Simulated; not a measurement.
An input:

Input:
```yaml
crystal:
  lattice:
    - [3.0407236469, 0.0, 0.0]
    - [-1.5203618234, 2.6333439241, 0.0]
    - [0.0, 0.0, 40.0]
  periodic: [true, true, false]
  atoms:
    - { symbol: N, position: [0.3333333333, 0.6666666667, 0.4120394786] }
    - { symbol: Ge, position: [0.6666666667, 0.3333333333, 0.426695864] }
    - { symbol: N, position: [0.6666666667, 0.3333333333, 0.4730262697] }
    - { symbol: Ti, position: [0.0, 0.0, 0.5] }
    - { symbol: N, position: [0.3333333333, 0.6666666667, 0.5269737303] }
    - { symbol: Ge, position: [0.3333333333, 0.6666666667, 0.573304136] }
    - { symbol: N, position: [0.6666666667, 0.3333333333, 0.5879605214] }
kpoints:
  mp_grid: { grid: [12, 12, 1] }
hamiltonian:
  xc: r2scan
  dispersion: d4
  pseudopotentials: { kind: paw }
scf:
  occupations: { method: gaussian, width: 0.01 }
relax:
  f_tol: 0.002
  max_steps: 80
  cell: { stress_2d_tol: 0.01 }
output:
  eigenvalues: true
```

Problem. How many symmetry operations and irreducible k-points will the run report?

Solution. 12 operations, 19 of 144 k-points.

Problem. With a cutoff of 500 eV, how many plane waves at Γ?

Solution. 8257.

It took about 2.6 core-minutes (a rough figure) on shared server cores.

Space group P-3m1 (MA2Z4 (octahedral core, outer Z over the far inner Z)-type). The layer was typed in or built on a layer type; whether it exists free-standing was not checked. The cell was relaxed with r²SCAN+D4 under the symmetry of its start; its stability against distortions is not shown here. No spin polarisation was allowed.

Potentials: the later of the program's two PAW sets.

The program is a plane-wave DFT code.
